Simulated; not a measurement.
# Cost of a DFT run on Li2BiBO4

```yaml
crystal:
  lattice:
    - [10.504788, 0.0, 0.0]
    - [0.0, 6.671699, 0.0]
    - [0.0, 0.0, 4.939246]
  atoms:
    - { symbol: Li, position: [0.417204, 0.999166, 0.183479] }
    - { symbol: Li, position: [0.917204, 0.999166, 0.316521] }
    - { symbol: Li, position: [0.917204, 0.500834, 0.316521] }
    - { symbol: Li, position: [0.417204, 0.500834, 0.183479] }
    - { symbol: Li, position: [0.082796, 0.499166, 0.683479] }
    - { symbol: Li, position: [0.582796, 0.499166, 0.816521] }
    - { symbol: Li, position: [0.582796, 0.000834, 0.816521] }
    - { symbol: Li, position: [0.082796, 0.000834, 0.683479] }
    - { symbol: B, position: [0.345604, 0.25, 0.671035] }
    - { symbol: B, position: [0.845604, 0.25, 0.828965] }
    - { symbol: B, position: [0.654396, 0.75, 0.328965] }
    - { symbol: B, position: [0.154396, 0.75, 0.171035] }
    - { symbol: Bi, position: [0.170869, 0.25, 0.193971] }
    - { symbol: Bi, position: [0.670869, 0.25, 0.306029] }
    - { symbol: Bi, position: [0.329131, 0.75, 0.693971] }
    - { symbol: Bi, position: [0.829131, 0.75, 0.806029] }
    - { symbol: O, position: [0.402601, 0.070176, 0.795233] }
    - { symbol: O, position: [0.902601, 0.070176, 0.704767] }
    - { symbol: O, position: [0.366438, 0.25, 0.36501] }
    - { symbol: O, position: [0.698993, 0.25, 0.792344] }
    - { symbol: O, position: [0.198993, 0.25, 0.707656] }
    - { symbol: O, position: [0.866438, 0.25, 0.13499] }
    - { symbol: O, position: [0.902601, 0.429824, 0.704767] }
    - { symbol: O, position: [0.402601, 0.429824, 0.795233] }
    - { symbol: O, position: [0.597399, 0.570176, 0.204767] }
    - { symbol: O, position: [0.097399, 0.570176, 0.295233] }
    - { symbol: O, position: [0.633562, 0.75, 0.63499] }
    - { symbol: O, position: [0.133562, 0.75, 0.86501] }
    - { symbol: O, position: [0.301007, 0.75, 0.207656] }
    - { symbol: O, position: [0.801007, 0.75, 0.292344] }
    - { symbol: O, position: [0.597399, 0.929824, 0.204767] }
    - { symbol: O, position: [0.097399, 0.929824, 0.295233] }
kpoints:
  mp_grid: { grid: [2, 4, 5] }
scf:
  occupations: { method: fermi_dirac, width: 0.02 }
hamiltonian:
  xc: r2scan
  pseudopotentials: { kind: paw }
output:
  forces: true
  stress: true
  populations: true
  efg:
    quadrupole_moments_barn: { Li: -0.0401, B: 0.04059, Bi: -0.516, O: -0.02558 }
    contact_densities: true
  write_density: true
  write_potential: true
  elf: true
  volumetric_format: npy
```

```sh
dft run input.yaml --threads 1 --pin off --max-ram 2560MiB --backend cpu --events-out ev --progress --plain --runs-dir out
```

It runs on 1 thread of Arm Neoverse V2 (aarch64; 8 cores open to the job, memory cap 2.5 GiB, no GPU), a shared host with a load of 0.2 a core.

Problem. Estimate the wall time and the peak memory.

Solution. About 2.7 min of wall time (2.7 min of CPU time) and 1.6 GiB. The run holds 192 valence electrons in 128 bands, about 8737 plane waves a k-point and 18 irreducible k-points, and took 8 SCF iterations. Times on a shared host vary by tens of per cent.
